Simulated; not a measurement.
LaB₆ (Pm-3m), relaxed with r²SCAN (plane waves, PAW): a = 4.1522 Å, b = 4.1522 Å, c = 4.1522 Å, α = 90.00°, β = 90.00°, γ = 90.00°.

```
Quantity                              Value
------------------------------------  -----
ΔH_f (eV/atom)                        -0.63
B₀ by P(V) fit (GPa)                    180
K_Hill (GPa)                            180
G_Hill (GPa)                            140
highest Γ mode, no LO–TO term (cm⁻¹)   1258
Θ_D (K)                                 824
```

The same phase is relaxed and computed with PBEsol in the same code. What are the cell and these values now?

a = b = c = 4.130 Å, α = β = γ = 90.00°.

- ΔH_f (eV/atom): -0.56
- B₀ by P(V) fit (GPa): 180
- K_Hill (GPa): 180
- G_Hill (GPa): 134
- highest Γ mode, no LO–TO term (cm⁻¹): 1287
- Θ_D (K): 803

All cells were relaxed under the symmetry of their starts (and spin orders); stability against distortions was not tested throughout. Scalar-relativistic: spin–orbit coupling is off unless named, which matters more the heavier the elements.

Potentials: the earlier of the program's two PAW sets. The files were generated under PBE; for other functionals the program regenerates the frozen cores, and for LDA and PBEsol the local potential too.

The program is a plane-wave DFT code.

Formation energies count from the lowest solids of the elements computed at the same level, not from gases.
